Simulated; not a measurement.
Input and command of a calculation (plane waves; scalar-relativistic PAW potentials unless the input names others):

```yaml
crystal:
  lattice:
    - [4.0211533118, 0.0, 0.0]
    - [0.0, 4.0211533118, 0.0]
    - [0.0, 0.0, 4.0257550561]
  atoms:
    - { symbol: K, position: [0.0, 0.0, 0.0] }
    - { symbol: Mg, position: [0.5, 0.5, 0.5] }
    - { symbol: H, position: [0.5, 0.5, 0.0] }
    - { symbol: H, position: [0.5, 0.0, 0.5] }
    - { symbol: H, position: [0.0, 0.5, 0.5] }
basis:
  ecutwfc: 420
kpoints:
  mp_grid: { grid: [8, 8, 8] }
hamiltonian:
  xc: pbe
scf:
  occupations: { method: fixed }
  max_iter: 100
output:
  forces: true
  eigenvalues: true
  stress: true
```

```bash
dft run input.yaml --threads 1 --pin off --max-ram 2560MiB --backend cpu --events-out ev --progress --plain --runs-dir out
```

Abridged log:
```
Pseudopotentials: kind: paw
Pseudopotential: K, paw, valence charge 9, recommended cutoff 420 eV (normal)
Pseudopotential: Mg, paw, valence charge 10, recommended cutoff 420 eV (normal)
Pseudopotential: H, paw, valence charge 1, recommended cutoff 420 eV (normal)
Functional definition: PBE
Crystal: 5 atoms, lattice volume = 65.095 Å³
Basis set: ecut = 420 eV, 1309 PW (Γ), exchange–correlation on 54×54×54 points (8 copies of the dense FFT grid, shifted against one another)
Bands: 16, of which v1, the nominal top of the filled ones, is band 11 counted from 1 (10 counted from 0)
Symmetry: 16 space group operations
Space group: P4/mmm (ITA 123), of the structure as read, at distance tolerance 4.0e-5 Å
k-points: 75 of 512
Initial density: superposition of atomic densities (neutral atoms: chi_scale 0, normalization atom), corrected by the library's trained network
Initial wavefunctions: pseudopotential atomic-orbital guess
Functional: x = pbe(κ = 0.804, μ = 0.21951497), c = pbe(β = 0.06672455)
SCF iter   1: F=—  HF=-3510.504458 eV  |F-HF|=—  |Δ(HF+E_count)|=         —  Δρ=3.70e-4  dr2=4.40e-5  ethr=1.77e-3  ⟨swp⟩=4.9  Hψ=5551  notcnv=0  defer=198
SCF iter   2: F=—  HF=-3510.503645 eV  |F-HF|=—  |Δ(HF+E_count)|=   8.14e-4  Δρ=1.92e-4  dr2=1.42e-5  ethr=2.00e-7  ⟨swp⟩=3.0  Hψ=3240  notcnv=0  defer=224
SCF iter   3: F=—  HF=-3510.503684 eV  |F-HF|=—  |Δ(HF+E_count)|=   3.89e-5  Δρ=8.33e-5  dr2=2.73e-6  ethr=6.45e-8  ⟨swp⟩=3.0  Hψ=1950  notcnv=0  defer=149
automatic band count: iteration 3 solves 15 bands in place of 16: the levels show a gap, and the empty bands left out lie too high to hold charge; the band table lists the bands solved (type scf.n_extra_bands for more)
SCF iter   4: F=—  HF=-3510.503695 eV  |F-HF|=—  |Δ(HF+E_count)|=   1.16e-5  Δρ=2.89e-5  dr2=3.71e-7  ethr=1.24e-8  ⟨swp⟩=2.9  Hψ=1902  notcnv=0  defer=149
SCF iter   5: F=-3510.503697 eV  HF=-3510.503697 eV  |F-HF|=5.35e-8  |Δ(HF+E_count)|=   1.56e-6  Δρ=8.47e-6  dr2=2.46e-8  ethr=1.68e-9  ⟨swp⟩=2.0  Hψ=1573  notcnv=0  defer=149
SCF iter   6: F=-3510.503697 eV  HF=-3510.503697 eV  |F-HF|=1.62e-9  |Δ(HF+E_count)|=   6.16e-8  Δρ=2.53e-6  dr2=1.85e-9  ethr=1.12e-10  ⟨swp⟩=6.4  Hψ=5669  notcnv=0
SCF 1 converged in 6 iterations: F = -3510.503697 eV  dr2 = 1.85e-9
SCF converged after 6 iterations
Free energy (F): -3510.503697 eV
Harris-Foulkes:  -3510.503697 eV  (|F-HF|=1.62e-9)
Internal energy: -3510.503697 eV  (E = F + TS)
E sigma→0 (E₀):  -3510.503697 eV
Fermi energy:    3.050811 eV
--- Forces (eV/Å), atoms counted from 1 ---
  atom   1  K      0.00000000     0.00000000     0.00000000
  atom   2  Mg     0.00000000     0.00000000     0.00000000
  atom   3  H      0.00000000     0.00000000     0.00000000
  atom   4  H      0.00000000     0.00000000     0.00000000
  atom   5  H      0.00000000     0.00000000     0.00000000
--- Stress (GPa, compression-positive) ---
        0.042515       0.000000       0.000000
        0.000000       0.042515       0.000000
        0.000000       0.000000      -0.011217
  P = ⅓ Tr σ = 0.0246 GPa (0.246 kbar)
```

One setting here is unusual or wrong in general: fixed occupations typed without regard to the gap (scf.occupations: {"method": "gaussian", "width": 0.02} → {"method": "fixed"}). For this cell it did little harm to the result: the run converged in 6 SCF iterations with an energy at zero smearing within 0.01 meV/atom of the reference's, pressure 0.02 GPa, largest force 0.000 eV/Å, gap on the mesh 2.46 eV. A reference run on usual settings, whose relaxation ended at this geometry, converged, and the end of its own relaxation has pressure 0.02 GPa, largest force 0.000 eV/Å, gap on the mesh 2.46 eV.

The run took 7 s on 1 thread of Arm Neoverse N1 (shared host), peak memory 0.33 GiB.